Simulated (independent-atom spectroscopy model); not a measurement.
## X-ray reflectivity of Pd / Sn / La / Al₂O₃ / Si

Calculated: specular X-ray reflectivity by Parratt recursion with Névot-Croce roughness and Henke factors; no beam divergence or background; θ is the grazing angle of incidence, not 2θ. Photon energy 17479.3 eV; layers from the top.

| layer | density (g/cm³) | thickness (nm) | roughness of its top (nm) |
| --- | --- | --- | --- |
| Pd | 11.11 | 45.8 | 0.38 |
| Sn | 6.72 | 6.54 | 0.29 |
| La | 5.42 | 2.37 | 0.28 |
| Al₂O₃ | 3.47 | 2.42 | 0.53 |
| Si | 2.33 | substrate | 0.49 |

(θ (°), log₁₀ R): (0.060, -0.01), (0.070, -0.01), (0.080, -0.01), (0.090, -0.01), (0.100, -0.01), (0.110, -0.01), (0.120, -0.01), (0.130, -0.02), (0.140, -0.02), (0.150, -0.02), (0.160, -0.02), (0.170, -0.03), (0.180, -0.04), (0.190, -0.05), (0.200, -0.09), (0.210, -0.50), (0.220, -0.70), (0.230, -0.74), (0.240, -1.05), (0.250, -1.18), (0.260, -1.03), (0.270, -1.76), (0.280, -1.34), (0.290, -1.34), (0.300, -2.02), (0.310, -1.69), (0.320, -1.53), (0.330, -1.99), (0.340, -2.22), (0.350, -1.75), (0.360, -1.89), (0.370, -2.62), (0.380, -2.16), (0.390, -1.95), (0.400, -2.31), (0.410, -2.80), (0.420, -2.27), (0.430, -2.23), (0.440, -2.62), (0.450, -2.85)

The reflectivity stays below one half from 0.21° on. Away from its ends the grid shows 6 minima deeper than 0.02 in log₁₀ R, and log₁₀ R is -2.8 at 0.45°. Above the critical angle this step would barely resolve the fastest fringes.
